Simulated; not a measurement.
CuPd: stiffness from a series of strains

```yaml
crystal:
  lattice:
    - [2.98800, 0.00000, 0.00000]
    - [0.00000, 2.98800, 0.00000]
    - [0.00000, 0.00000, 2.98800]
  atoms:
    - { symbol: Cu, position: [0.00000, 0.00000, 0.00000] }
    - { symbol: Pd, position: [0.50000, 0.50000, 0.50000] }
```

Atom numbers follow the list: Cu1, Pd2.

The geometry is COD entry 9008813, unchecked; take it as a test cell.

Spin polarisation is left out, and whether a magnetic state lies lower isn't shown here.

These are results of DFT, PBEsol, all-electron LAPW, scalar-relativistic, not measurements.

Sampling and basis: a Γ-centred 14×14×14 k mesh, Fermi–Dirac smearing of 0.05 eV, basis error target 0.25 meV/atom, no spin polarisation.

The strain is applied along the Cartesian axes of the cell as listed (the other components stay zero). Fractional coordinates are held (clamped ions).

σ is the change of stress from the unstrained cell, whose pressure is -4.60 GPa (positive in compression); in σ tension is positive, so slopes are stress–strain coefficients at that pressure. In a metal the k mesh adds noise.

Only quantities that a quadratic follows smoothly over the whole series are listed; rougher ones are left out.

```csv
εxx = εyy,σzz (GPa),σxx (GPa)
-0.0200,-6.79,-7.47
-0.0100,-3.19,-3.51
0.0000,0.00,0.00
0.0200,5.31,5.88
```

(1) Fit the series and read off the stiffness at zero strain.

(2) One run, at εxx = εyy = 0.0100, is withheld. Predict its row.

Answers

(1) Least-squares fits y = p0 + p1 x + p2 x² to the rows give σzz (GPa): p1 = 302, p2 = -1900; σxx (GPa): p1 = 334, p2 = -2000. So 2 C12 = 302 GPa and C11 + C12 = 334 GPa.

(2) The fits give 2.85, 3.15; the run gave 2.82, 3.12.

Run times: 5 timed runs behind this (inputs of 2 atoms) needed 26 to 86 s of wall time each (median 80 s), on one thread of AMD EPYC 9R45 (Zen 5) or Intel Xeon 6975P-C (Granite Rapids). Launch command: `dft run input.yaml --threads 1 --pin off --max-ram 3072MiB --backend cpu --events-out ev --progress --plain --runs-dir out`. The hosts were shared with other jobs. The program was a development build.
